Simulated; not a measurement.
An input:

Input:
```yaml
crystal:
  lattice:
    - [4.0815618907, 0.0, 0.0]
    - [-2.0407809453, 3.5347362845, 0.0]
    - [0.0, 0.0, 5.4623785992]
  atoms:
    - { symbol: Te, position: [0.3333333333, 0.6666666667, 0.2501734975] }
    - { symbol: Te, position: [0.6666666667, 0.3333333333, 0.7498265025] }
    - { symbol: Pt, position: [0.0, 0.0, 0.0] }
kpoints:
  mp_grid: { grid: [12, 12, 8] }
basis: { xc_grid: 2 }
hamiltonian:
  xc: pbe
  pseudopotentials: { kind: paw }
scf:
  occupations: { method: gaussian, width: 0.05 }
relax:
  f_tol: 0.01
  max_steps: 60
  cell: { stress_tol: 0.008 }
output: { eigenvalues: true }
```

Q: How many symmetry operations and irreducible k-points will the run report?

A: 12 operations, 131 of 1152 k-points.

Q: With a cutoff of 420 eV, how many plane waves at Γ?

A: 1555.

It took very roughly 40 core-seconds on shared server cores.

Space group P-3m1. Symmetry was held in the PBE relaxation. No spin polarisation was allowed. A crystal of weakly bound layers computed without a dispersion correction: the cell and the soft elastic constants depend strongly on that. Spin–orbit coupling is left out wherever it is not named.

Potentials: the later of the program's two PAW sets.

The program is a plane-wave DFT code.
